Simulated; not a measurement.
The relaxed structure here is a generated cell of GeRh3: the first start was made by placing the elements on the sites of a structure type, and the end was not matched to a known phase here, so it may be hypothetical.

A relaxed structure of GeRh₃. Space group R-3c (No. 167). Calculation: r2SCAN (plane waves to 500 eV, PAW, scalar-relativistic).

Space group R-3c, hexagonal axes (No. 167); a = b = 6.1130 Å, c = 10.9786 Å, α = β = 90.00°, γ = 120.00°

| atom | site | symmetry | x | y | z |
|---|---|---|---|---|---|
| Ge | 6b | -3. | 0.0000 | 0.0000 | 0.0000 |
| Rh | 18e | .2 | 0.2712 | 0.2712 | 0.2500 |
(The calculation used a cell of 8 atoms; values per cell refer to that cell.)

```json
{
 "volume_per_atom": "14.80 Å³",
 "band_gap": "zero (metallic)",
 "Density of states at the Fermi level": "about 1.0 states/eV/atom (0.05 eV Fermi–Dirac broadening, 10×10×10 k-mesh)",
 "shortest_distances": "Ge–Rh 2.43 Å; Rh–Rh 2.56 Å",
 "k-mesh": "10×10×10"
}
```

Band energies at high-symmetry points (eV from the Fermi level; labels of this space group; no spin-orbit coupling), from −5 eV up to 5.0 eV:

| point | energies |
|---|---|
| Γ | -4.63 -4.63 -4.59 -4.59 -4.54 -4.54 -4.44 -3.67 -3.67 -3.39 -3.27 -3.27 -2.87 -2.59 -2.59 -2.00 -2.00 -1.82 -1.55 -0.59 -0.59 -0.48 -0.48 -0.44 -0.44 -0.30 -0.28 1.44 1.69 1.69 1.97 2.76 2.80 2.80 3.91 4.42 |
| T | -4.87 -4.87 -4.87 -4.87 -3.93 -3.93 -3.65 -3.65 -3.65 -3.65 -2.59 -2.59 -2.59 -2.59 -2.45 -2.45 -1.71 -1.71 -1.71 -1.71 -1.33 -1.33 -0.94 -0.94 -0.94 -0.94 -0.78 -0.78 0.77 0.77 0.77 0.77 1.62 1.62 |
| H2 | -4.59 -4.59 -3.97 -3.97 -3.68 -3.68 -3.37 -3.37 -3.03 -3.03 -2.48 -2.48 -2.11 -2.11 -1.98 -1.98 -1.56 -1.56 -1.34 -1.34 -1.04 -1.04 -0.72 -0.72 -0.25 -0.25 0.15 0.15 1.06 1.06 3.29 3.29 |
| H0 | -4.59 -4.59 -3.97 -3.97 -3.68 -3.68 -3.37 -3.37 -3.03 -3.03 -2.48 -2.48 -2.11 -2.11 -1.98 -1.98 -1.56 -1.56 -1.34 -1.34 -1.04 -1.04 -0.72 -0.72 -0.25 -0.25 0.15 0.15 1.06 1.06 3.29 3.29 |
| L | -4.57 -4.57 -4.32 -4.32 -3.51 -3.51 -3.26 -3.26 -2.98 -2.98 -2.71 -2.71 -2.33 -2.33 -1.82 -1.82 -1.69 -1.69 -1.15 -1.15 -0.46 -0.46 -0.25 -0.25 0.12 0.12 0.57 0.57 2.39 2.39 2.81 2.81 4.79 4.79 |
| S0 | -4.98 -4.57 -4.47 -4.11 -3.84 -3.73 -3.61 -3.51 -3.19 -3.18 -2.74 -2.60 -2.50 -2.47 -2.16 -2.12 -1.67 -1.62 -1.54 -1.52 -1.00 -0.95 -0.88 -0.63 -0.53 -0.19 -0.11 0.34 0.55 0.90 2.43 2.60 4.00 4.75 |
| S2 | -4.98 -4.57 -4.47 -4.11 -3.84 -3.73 -3.61 -3.51 -3.19 -3.18 -2.74 -2.60 -2.50 -2.47 -2.16 -2.12 -1.67 -1.62 -1.54 -1.52 -1.00 -0.95 -0.88 -0.63 -0.53 -0.19 -0.11 0.34 0.55 0.90 2.43 2.60 4.00 4.75 |
| F | -4.85 -4.73 -4.55 -4.53 -4.28 -3.89 -3.86 -3.70 -3.44 -3.13 -3.04 -2.63 -2.58 -2.55 -2.37 -2.04 -1.89 -1.83 -1.71 -1.49 -1.43 -1.17 -1.06 -0.99 -0.87 -0.55 -0.29 -0.20 0.18 0.42 0.76 2.65 2.80 4.15 4.90 |

The calculation was run without spin polarisation, so a magnetic state was not tested.

The run could not lose the symmetry of its start: the end is stationary, and may be a saddle point rather than a minimum.
